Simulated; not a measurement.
NaCaCeBiO₆ — quadrupolar parameters

The cell is a Materials Project structure (computed, not necessarily an observed phase), taken as it stands.

```cif
data_NaCaCeBiO6
_symmetry_space_group_name_H-M 'P-4n2'
_symmetry_Int_Tables_number 118
_cell_length_a 5.8961
_cell_length_b 5.8961
_cell_length_c 8.6422
_cell_angle_alpha 90.000
_cell_angle_beta 90.000
_cell_angle_gamma 90.000
loop_
_atom_site_label
_atom_site_type_symbol
_atom_site_symmetry_multiplicity
_atom_site_Wyckoff_symbol
_atom_site_fract_x
_atom_site_fract_y
_atom_site_fract_z
Na Na 2 d 0.5000 0.0000 0.2500
Ca Ca 2 c 0.0000 0.5000 0.2500
Ce Ce 2 b 0.0000 0.0000 0.5000
Bi Bi 2 a 0.0000 0.0000 0.0000
O9 O 4 e 0.0000 0.0000 0.2453
O13 O 8 i 0.3213 0.1664 0.9835
```

One atom of each set is listed.

Level of theory: DFT, r2SCAN, plane waves and PAW, scalar-relativistic, 500 eV cutoff, Γ-centred 4×4×3 k-points, Fermi–Dirac smearing 0.02 eV.

Conventions: |V_zz| ≥ |V_yy| ≥ |V_xx|, η = (V_xx − V_yy)/V_zz, C_Q = eQV_zz/h.

Na-23: I = 3/2, Q = 104.0 mb; ⁴³Ca: I = 7/2, Q = -40.80 mb; ²⁰⁹Bi: I = 9/2, Q = -516.0 mb; 17O: I = 5/2, Q = -25.58 mb. Nuclear quadrupole moments: year-2017 set (Pyykkö).

| site | atoms | first shell | V_zz (10²¹ V/m²) | η | C_Q (MHz) |
| --- | --- | --- | --- | --- | --- |
| Na | 2 | 12 O at 2.72–3.40 Å | -0.83 | 0.94 | -2.09 |
| Ca | 2 | 8 O at 2.48–2.95 Å | 6.20 | 0.58 | -6.12 |
| Ce | 2 | 6 O at 2.20–2.24 Å | 0.84 | 0.00 | – |
| Bi | 2 | 6 O at 2.12–2.14 Å | -1.03 | 0.00 | 12.8 |
| O9 | 4 | 1 Bi at 2.12 Å, 1 Ce at 2.20 Å, angle 180°; also 2 Na at 2.95 Å, 2 Ca at 2.95 Å | 8.25 | 0.36 | -5.10 |
| O13 | 8 | 1 Bi at 2.14 Å, 1 Ce at 2.24 Å, 1 Ca at 2.48 Å, 1 Na at 2.72 Å | 9.41 | 0.26 | -5.82 |

An axis of threefold or higher order runs through Ce and Bi, so V_zz lies along it and η is zero. At O9 V_zz points along the line of its two bonds (within 1°). At O13 V_zz points along its shortest bond, to Bi (within 4°).

Ce has no stable isotope with a ground-state quadrupole moment in the table, so no C_Q is given.

At this cell the principal stresses reach 5 GPa in size with r2SCAN, which can matter for small gradients. The largest force is 0.5 eV/Å, so the atoms aren't at the calculated equilibrium and relaxing them would move these values. Spin–orbit coupling is left out, which by the program's warning shifts gradients at and beside heavy atoms such as Bi by some per cent, and by up to a factor of two. Where η is near 1 the sign of V_zz means little.

The run behind this (20 atoms in its input) took 2.5 min of wall time on 2 threads of Arm Neoverse V1, with a peak memory of 1.3 GiB. Launch command: `dft run input.yaml --threads 2 --pin off --max-ram 5120MiB --backend cpu --events-out ev --progress --plain --runs-dir out`. The host was shared, and the program was a development build.
